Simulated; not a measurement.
RbLaTa2O7 in space group P4/mmm (No. 123; Pearson symbol tP11) under volume change, LDA (plane waves, PAW), shape and atoms relaxed at each volume.

| V (Å³/atom) | E − E(relaxed) (meV/atom) | P (GPa) | gap on the k-mesh (eV) |
|---|---|---|---|
| 13.362 | 43.8 | 12.18 | 1.92 |
| 13.803 | 17.6 | 7.07 | 2.02 |
| 14.243 | 4.0 | 3.07 | 2.11 |
| 14.684 | 0.0 | -0.01 | 2.19 |
| 15.125 | 3.3 | -2.33 | 2.25 |
| 15.565 | 12.3 | -4.12 | 2.25 |
| 16.006 | 25.6 | -5.53 | 2.24 |

Q: What does a third-order Birch–Murnaghan fit give for V₀, B₀ and B′?

A: V₀ = 14.69 Å³/atom, B₀ = 90.0 GPa, B′ = 7.8.

The first step of the workflow began from a Materials Project structure, measured or hypothetical; the Crystallography Open Database copy checked does not list it. Its standing as an ambient phase is unchecked. Symmetry was held in the LDA relaxation. At this level the phase is dynamically unstable (imaginary phonons). No spin polarisation was allowed. Spin–orbit coupling is left out wherever it is not named.

Potentials: the later of the program's two PAW sets.
